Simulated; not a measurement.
Relaxed-ion elastic tensor of WC (CsCl type, Pm-3m) in GPa (Voigt order), plane-wave PAW PBEsol; density 16.44 g/cm³, 9.89 Å³ per atom.

```tsv
	1	2	3	4	5	6
1	999	84.8	84.8	0.0	0.0	0.0
2	84.8	999	84.8	0.0	0.0	0.0
3	84.8	84.8	999	0.0	0.0	0.0
4	0.0	0.0	0.0	172	0.0	0.0
5	0.0	0.0	0.0	0.0	172	0.0
6	0.0	0.0	0.0	0.0	0.0	172
```

Q: Is the crystal mechanically stable?

A: Yes: the smallest eigenvalue of C is 172 GPa.

Q: Work out the Voigt, Reuss and Hill averages.

A: K_V = 389, K_R = 389, K_H = 389; G_V = 286, G_R = 229, G_H = 257 GPa.

Q: Give Young's modulus, Poisson's ratio, Pugh's ratio and the universal anisotropy index.

A: E = 9KG/(3K + G) = 632 GPa; ν = 0.23; K/G = 1.51 (brittle by the Pugh limit of 1.75); A_U = 5G_V/G_R + K_V/K_R − 6 = 1.25.

Q: Estimate the sound speeds and the Debye temperature.

A: v_l = √((K + 4G/3)/ρ) = 6670 m/s, v_t = √(G/ρ) = 3950 m/s, mean 4380 m/s; Θ = (h/k)(3n/4πV)^(1/3) v_m = 608 K.

Q: Give the Zener ratio and Young's modulus along [100], [110] and [111].

A: A = 2C44/(C11 − C12) = 0.38; 1/E = S11 − 2(S11 − S12 − S44/2)Γ with Γ = 0, 1/4, 1/3 gives 985, 520, 449 GPa.

Q: Solve the Christoffel equation for the three sound speeds along [100], [110], [111].

A: Eigenvalues of C_ijkl n_j n_l equal ρv². In km/s, slowest first: [100] 3.23, 3.23, 7.79; [110] 3.23, 5.27, 6.59; [111] 4.69, 4.69, 6.13.

The cell is a constructed one: a structure type filled with these elements; neither database checked (COD, Materials Project) lists it. It is not the phase usual at ambient conditions (space group No. 187). The cell was relaxed with PBEsol under the symmetry of its start; of distortions, only those at the zone centre were tested. No spin polarisation was allowed. As this level gives no gap, shear constants depend on the k-mesh and smearing (Fermi–Dirac, 0.1 eV here). Spin–orbit coupling is left out wherever it is not named.

Potentials: the earlier of the program's two PAW sets. The files were generated under PBE; for other functionals the program regenerates the frozen cores, and for LDA and PBEsol the local potential too.
